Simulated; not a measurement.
Q: Each is relaxed and computed with plane-wave PAW r²SCAN. Which is the only metal?
A. Si3N4, I-43d (N on 16c, Si on 12b)
B. Zr3Si2, P4/mbm (Zr on 4h, Zr on 2a, Si on 4g)
C. CaZrN2, R-3m (Ca on 3a, Zr on 3b, N on 6c)
D. SiO2, P3_121 (Si on 3b, O on 6c)

A: B, Zr3Si2, P4/mbm (Zr on 4h, Zr on 2a, Si on 4g). Zr3Si2: metal; SiO2: gap 6.60 eV (indirect); CaZrN2: gap 0.83 eV (indirect); Si3N4: gap 4.74 eV (indirect). Not the usual ambient phase: Si3N4, I-43d (N on 16c, Si on 12b). Standing as an ambient phase not checked: Zr3Si2, P4/mbm (Zr on 4h, Zr on 2a, Si on 4g); CaZrN2, R-3m (Ca on 3a, Zr on 3b, N on 6c). All cells were relaxed under the symmetry of their starts (and spin orders); stability against distortions was not tested throughout. Rows with no word on spin ran without spin polarisation. Spin–orbit coupling is left out wherever it is not named.

Potentials: the later of the program's two PAW sets.
